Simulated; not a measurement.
Sn:
```xyz
4
Lattice="6.8043 0.0000 0.0000 0.0000 6.8043 0.0000 0.0000 0.0000 28.0000" Properties=species:S:1:pos:R:3 pbc="T T F"
Sn     5.3745     3.4021    14.3014
Sn     1.4298     3.4021    14.3014
Sn     3.4021     5.3745    13.6986
Sn     3.4021     1.4298    13.6986
```
Free-standing layer in the xy plane with vacuum along z and no interaction between images.

Relaxed with PBE. Special points in fractions of this cell's reciprocal vectors: M (0.500, 0.500, 0.000); Γ (0.000, 0.000, 0.000); X (0.000, 0.500, 0.000).

Problem. List the band energies nearest the Fermi level at these points for PBE (plane waves, PAW).

Solution. In eV from the Fermi level; about four levels below and three above (degenerate sets whole), none deeper than 8.9 eV; points with the same levels are listed once.

```csv
k,below,above
M,-1.12 -1.12 -0.18 -0.07 -0.07,1.65 2.73 3.28
Γ,-5.81 -5.81 -3.31 -1.57 -0.81,0.59 0.59 0.94
X,-1.58 -1.47 -1.32 -0.11,0.00 1.18 1.70
```

Space group P-4m2. The layer was typed in or built on a layer type; whether it exists free-standing was not checked. The cell was relaxed with PBE under the symmetry of its start; whether a distortion lowers the energy is not shown. Scalar-relativistic: spin–orbit coupling is off unless named, which matters more the heavier the elements.

Potentials: the later of the program's two PAW sets.
